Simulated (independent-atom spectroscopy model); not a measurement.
Ce₂VFeO₆: electron backscattering and penetration

Material: Ce₂VFeO₆, density 6.446 g/cm³ (from a DFT-relaxed cell). Monte Carlo simulation with 6000 electron tracks, free-atom Dirac elastic cross sections and the Joy-Luo stopping power; no straggling, secondaries or channelling.

Beam tilt 60° from the normal.

| beam (keV) | backscatter coefficient | mean exit energy / beam energy | depth holding 99 % of tracks (nm) | median deposition depth (nm) | radius holding 90 % of exits (nm) |
| --- | --- | --- | --- | --- | --- |
| 7 | 0.51 | 0.77 | 230 | 58 | 150 |
| 10 | 0.51 | 0.78 | 410 | 110 | 260 |
| 20 | 0.52 | 0.79 | 1300 | 340 | 770 |

Run: 0.88 s of CPU time on 1 thread of Intel(R) Xeon(R) Processor @ 2.60GHz (shared host), peak memory 0.87 GiB.
